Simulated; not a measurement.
Ge:
```
CELL_PARAMETERS angstrom
      2.76476     0.00000     0.00000
     -1.38238     2.39435     0.00000
      0.00000     0.00000    26.00000
ATOMIC_POSITIONS crystal
  Ge 0.00000 0.00000 0.50000
```
The layer is periodic in x and y and isolated along z.

Relaxed with PBE. Special points in fractions of this cell's reciprocal vectors: Γ (0.000, 0.000, 0.000); M (0.500, 0.000, 0.000); K (0.333, 0.333, 0.000).

**Question.** List the band energies nearest the Fermi level at these points for DFT-PBE with spin–orbit coupling with PAW potentials.

**Answer.** In eV from the Fermi level; about four levels below and three above (degenerate sets whole), none deeper than 8.9 eV; … stands for higher levels left out; points with the same levels are listed once.

```json
[
 {"k": "Γ", "below": "-2.89 -2.89", "above": "3.13 3.13 4.22 4.22"},
 {"k": "M", "below": "-5.96 -5.96 -4.46 -4.46", "above": "2.10 2.10 …"},
 {"k": "K", "below": "-2.20 -2.20 -2.06 -2.06", "above": "3.24 3.24 …"}
]
```

Space group P6/mmm (flat triangular-type). The layer was typed in or built on a layer type; whether it exists free-standing was not checked. It is flat by the symmetry kept. The PBE relaxation kept the symmetry of its start; its stability against distortions is not shown here.

Potentials: the later of the program's two PAW sets.
